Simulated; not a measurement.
YH$_{2}$Si$_{2}$:
```
CELL_PARAMETERS angstrom
      3.20527     0.00000     0.00000
     -1.60264     2.77585     0.00000
      0.00000     0.00000    41.00000
ATOMIC_POSITIONS crystal
  H  0.33333 0.66667 0.40801
  Si 0.33333 0.66667 0.44437
  Y  0.00000 0.00000 0.50000
  Si 0.66667 0.33333 0.55563
  H  0.66667 0.33333 0.59199
```
The layer is periodic in x and y and isolated along z.

Relaxed with r²SCAN+D4.

Problem. All from the unnamed program at the r²SCAN+D4 level (PAW), unless another level is named. Give the electronic character.

Solution. metallic.

Problem. Predict the work function.

Solution. 4.76 eV.

Problem. Next, the gap with spin–orbit coupling?

Solution. none.

Space group P-3m1 (H-capped MSi2 (111) trilayer-type). The layer was typed in or built on a layer type; whether it exists free-standing was not checked. The cell was relaxed with r²SCAN+D4 under the symmetry of its start; its stability against distortions is not shown here. The run is not spin-polarised. Spin–orbit coupling is left out wherever it is not named.

Potentials: the later of the program's two PAW sets.
